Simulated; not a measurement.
**Co3W: a faulty run and its cure**

Intended: Co3W, PBE, plane waves and PAW. The input:

```yaml
crystal:
  lattice:
    - [3.5668730067, 0.0, 0.0]
    - [0.0, 3.5668730067, 0.0]
    - [0.0, 0.0, 3.5668730067]
  atoms:
    - { symbol: Co, position: [0.4714908497, 0.4841084217, 0.0164202461], spin: -0.32 }
    - { symbol: Co, position: [0.5449453221, -0.0064739625, 0.5807834136], spin: -0.32 }
    - { symbol: Co, position: [0.0494287283, 0.5424937136, 0.5052081759], spin: -0.32 }
    - { symbol: W, position: [0.0041432324, -0.0127864494, -0.0146232773] }
basis:
  ecutwfc: 420
kpoints:
  mp_grid: { grid: [6, 6, 6] }
hamiltonian:
  xc: pbe
scf:
  occupations: { method: gaussian, width: 0.1 }
output:
  forces: true
  stress: true
  eigenvalues: true
  populations: true
magnetization:
  spin_polarized: true
relax:
  adjacent_minimum: "off"
  f_tol: 0.005
  max_steps: 1
  cell: { stress_tol: 0.05 }
```

Command:

```bash
dft run input.yaml --threads 1 --pin off --max-ram 2560MiB --backend cpu --events-out ev --progress --plain --runs-dir out
```

The program printed (HF is the Harris–Foulkes energy, dr2 the density residual in eV):

```text
Symmetry: 1 space group operations
Space group: P1 (ITA 1), of the structure as read, at distance tolerance 3.6e-5 Å
k-points: 112 of 216 (time reversal used)
Initial density: superposition of atomic densities
Starting moments: Σ|m| = 0.96 μB on 3 of 4 sites
SCF iter   1: HF=-25760.557075 eV  Δρ=6.68e-2 (↑6.68e-2 ↓6.48e-2) dr2=4.65e0  dr2_m=1.00e-2  M=-0.725 μB ∫|m|=0.938 μB
spin=Collinear: Kerker preconditioning applied to the charge; magnetization (m = ρ↑ − ρ↓) channel mixes plain (no charge-response kernel on spin).
SCF iter   2: HF=-25758.823658 eV  Δρ=2.52e-2 (↑2.52e-2 ↓2.39e-2) dr2=1.20e0  dr2_m=1.01e-2  M=-0.748 μB ∫|m|=0.987 μB
SCF iter   3: HF=-25760.172555 eV  Δρ=2.28e-2 (↑2.16e-2 ↓2.28e-2) dr2=1.14e0  dr2_m=7.32e-3  M=-0.745 μB ∫|m|=1.006 μB
SCF iter   4: HF=-25762.274492 eV  Δρ=1.81e-2 (↑1.55e-2 ↓1.81e-2) dr2=6.52e-1  dr2_m=2.36e-3  M=-0.737 μB ∫|m|=1.053 μB
   ...
SCF iter  19: HF=-25762.471766 eV  Δρ=2.94e-7 (↑2.22e-7 ↓2.94e-7) dr2=7.99e-11  dr2_m=7.56e-13  M=-0.763 μB ∫|m|=1.147 μB
SCF iter  20: HF=-25762.471766 eV  Δρ=1.35e-7 (↑9.57e-8 ↓1.35e-7) dr2=1.48e-11  dr2_m=2.22e-13  M=-0.763 μB ∫|m|=1.147 μB
SCF iter  21: F=-25762.471766 eV  HF=-25762.471766 eV  Δρ=1.60e-7 (↑1.60e-7 ↓1.25e-7) dr2=3.01e-11  dr2_m=1.64e-13  M=-0.763 μB ∫|m|=1.147 μB
SCF 1 converged in 21 iterations: F = -25762.471766 eV  dr2 = 3.01e-11
relax step   1: F+E_penalty+E_count = -25762.47176583 eV  Δ(F+E_penalty+E_count) = +0.000e0 eV  max|allowed force component| = 3.533e0 eV/Å  Δτ_max = 0.0000 Å  P = +20.813 GPa  Ω = 45.380 Å³  (21 SCF iters, accepted)
Step failed. What follows is not a result of the run: it is the report of the last solve that finished, which converged after 21 SCF iterations.
Magnetization: -0.7633 μB (32.1184 up, 32.8816 down)
Absolute magnetization: 1.1472 μB (∫|ρ↑−ρ↓|, with the PAW one-centre terms)
Per-site moments (μB) at R_I (Å): [(-0.3848, 0.9540), (-0.2310, 0.9005), (-0.3309, 0.9540), (0.0684, 0.9005)]
Free energy (F): -25762.471766 eV
E sigma→0 (E₀):  -25762.464746 eV
Entropy (-TS):   -0.014039 eV (-3.510 meV/atom)
Fermi energy:    21.516785 eV
--- Forces (eV/Å), atoms counted from 1 ---
  atom   1  Co     2.06169313     0.41982114     0.88189061
  atom   2  Co    -1.48524986     0.68874194    -3.53347904
  atom   3  Co    -1.46900083    -2.09810425    -0.04732361
  atom   4  W      0.89255680     0.98953982     2.69891167
--- Stress (GPa, compression-positive) ---
       23.597895      -0.582563       4.158884
       -0.582563      15.893754       3.318283
        4.158884       3.318283      22.946087
  P = ⅓ Tr σ = 20.8126 GPa (208.126 kbar)
```

Task: What is wrong, and how is it cured?

Result: The fault is a relaxation cut at too few steps. Forces or stress still stood over their tolerances at the last step allowed. The cure is more steps.

The change to the input:

```diff
 relax:
-  max_steps: 1
+  max_steps: 100
```

With the mended input the run converges and gives a pressure of 0.03 GPa, no gap, site moments (μB) Co -0.29 (×3), W +0.08.

The mended run took 4 min on 1 thread of Intel(R) Xeon(R) Platinum 8488C (Sapphire Rapids), with other jobs on the host, peak memory 0.64 GiB.